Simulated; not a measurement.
V2NTe2:
```
CELL_PARAMETERS angstrom
      3.25132     0.00000     0.00000
     -1.62566     2.81573     0.00000
      0.00000     0.00000    38.00000
ATOMIC_POSITIONS crystal
  Te 0.33333 0.66667 0.42378
  V  0.66667 0.33333 0.47612
  N  0.00000 0.00000 0.50000
  V  0.33333 0.66667 0.52388
  Te 0.66667 0.33333 0.57622
```
The layer is periodic in x and y and isolated along z.

Relaxed with r²SCAN+D4. Special points in fractions of this cell's reciprocal vectors: Γ (0.000, 0.000, 0.000); M (0.500, 0.000, 0.000); K (0.333, 0.333, 0.000).

Task: List the band energies nearest the Fermi level at these points for DFT-r²SCAN+D4 with spin–orbit coupling with PAW potentials.

Result: In eV from the Fermi level; about four levels below and three above (degenerate sets whole), none deeper than 8.9 eV; points with the same levels are listed once.

```
k                    below                above
-  -----------------------  -------------------
Γ  -0.15 -0.15 -0.05 -0.05  0.55 0.55 1.03 1.03
M  -1.05 -1.05 -0.97 -0.97  0.42 0.42 0.50 0.50
K  -0.37 -0.37 -0.37 -0.37  1.09 1.09 1.26 1.26
```

Space group P-3m1 (M2XT2 MXene (fcc sites)-type). The layer was typed in or built on a layer type; whether it exists free-standing was not checked. The cell was relaxed with r²SCAN+D4 under the symmetry of its start; its stability against distortions is not shown here. The workflow began spin-polarised and lost its moments.

Potentials: the later of the program's two PAW sets.
